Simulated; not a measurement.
# Is this Zn5S2O3 stable against decomposition?

These are results of DFT PBE, scalar-relativistic, plane waves, PAW, not measurements. All cells share a 420 eV cutoff and Γ-centred k meshes spaced at most about 0.3 Å⁻¹ (about 0.25 or finer for metals, 2π included). No spin polarisation.

Energies over the elements count from the elements' standard structures at the same level (O₂ as a molecule), with no fitted energy shifts.

Temperature and zero-point effects are left out. The reference form of S is held partly by dispersion forces, which this level lacks.

The competitors are the elements and 13 reference phases of this chemical system (from databases or known types, among them S3O4, S8O, SO2, SO3, SO4, Zn3S2O9, Zn5O12, ZnO), relaxed at the same level; other known phases may be missing.

The candidate was reached from: S and O ordered on rock salt sites.

Space group R-3m:H (No. 166). a = 3.301 Å, b = 3.301 Å, c = 39.955 Å, α = 90.00°, β = 90.00°, γ = 120.00°
| atom | site | symmetry | x | y | z |
| --- | --- | --- | --- | --- | --- |
| Zn | 6c | 3m | 0.6667 | 0.3333 | 0.0293 |
| Zn | 6c | 3m | 0.0000 | 0.0000 | 0.0887 |
| Zn | 3b | -3m | 0.3333 | 0.6667 | 0.1667 |
| S | 6c | 3m | 0.6667 | 0.3333 | 0.1278 |
| O | 6c | 3m | 0.3333 | 0.6667 | 0.0590 |
| O | 3a | -3m | 0.0000 | 0.0000 | 0.0000 |

The lowest competing mixture at this composition:

```json
{"phase": "ZnO", "space group": "P6_3mc (No. 186)", "source": "COD", "share of atoms": "0.6000", "ΔE_f (eV/atom)": "-1.424"}
{"phase": "ZnS", "space group": "F-43m (No. 216)", "source": "COD", "share of atoms": "0.4000", "ΔE_f (eV/atom)": "-0.822"}
```

Q: What are the hull's energy here, the candidate's formation energy and its margin?

A: The hull lies at -1.183 eV/atom, the weighted sum of the last column. The candidate has -0.835 eV/atom, which is 0.35 eV/atom above it. The candidate matches no cell in the subsets of the Crystallography Open Database and the Materials Project at hand. A phase this far over the hull is unlikely to be made.
